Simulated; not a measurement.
Input:

PdRhN2:
Space group R-3m, hexagonal axes (No. 166); a = b = 2.9287 Å, c = 18.3084 Å, α = β = 90.00°, γ = 120.00°

| atom | site | symmetry | x | y | z |
|---|---|---|---|---|---|
| Rh | 3b | -3m | 0.0000 | 0.0000 | 0.5000 |
| Pd | 3a | -3m | 0.0000 | 0.0000 | 0.0000 |
| N | 6c | 3m | 0.0000 | 0.0000 | 0.1057 |
(The calculation used a cell of 4 atoms; values per cell refer to that cell.)

This is the PBEsol-relaxed structure.

**Question.** All from DFT-PBEsol with PAW potentials, unless another level is named. Predict the electronic character.

**Answer.** metallic (no gap).

**Question.** What about the density of states at the Fermi level?

**Answer.** 0.79 states/eV per atom (mean over ±0.08 eV).

**Question.** And the formation energy from the elements (no fitted shifts)?

**Answer.** 0.55 eV/atom.

The start of the workflow was typed in or built on a structure type; neither database checked (COD, Materials Project) lists it. Its standing as an ambient phase is unchecked. The PBEsol relaxation kept the symmetry of its start; its stability against distortions is not shown here. The workflow began spin-polarised and lost its moments. Its formation energy is positive at this level, so the cell may be metastable or incomplete. The references are the lowest solids computed at this level, not always the standard phases (solids in place of the gases). Spin–orbit coupling is left out wherever it is not named.

Potentials: the earlier of the program's two PAW sets. The files were generated under PBE; for other functionals the program regenerates the frozen cores, and for LDA and PBEsol the local potential too.
